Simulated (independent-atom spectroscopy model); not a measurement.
Simulated: angle-resolved photoelectron peak ratio of a uniform film on a substrate, with effective attenuation lengths from TPP-2M inelastic mean free paths (nominal band gaps) corrected for elastic scattering by the single-scattering albedo, Dirac-Hartree-Slater cross sections, magic-angle geometry in the dipole approximation. Angles are from the surface normal. Film IrO₂ (11.62 g/cm³) on SiC (3.21 g/cm³), photon energy 9251.7 eV, peaks Ir 3p3/2 (film) and Si 1s (substrate).

Attenuation lengths: 5.74 nm for the film peak in the film, 6.28 nm for the substrate peak in the film and 11.2 nm in the substrate.

Task: The model is R = R∞·[1 − exp(−d/(L_f cos θ))]/exp(−d/(L_s cos θ)), with L_f and L_s the lengths of the film and substrate peaks in the film, and R∞ = 1.833 the ratio of the two bulk signals. How thick is the film?

```tsv
emission angle (°)	film/substrate ratio
0	0.873
10	0.889
20	0.940
30	1.04
40	1.20
45	1.33
50	1.50
55	1.75
```

Result: d = 2.3 nm. At normal emission 1 − exp(−d/L_f) = 0.330 and exp(−d/L_s) = 0.693, which gives R ≈ 0.873.
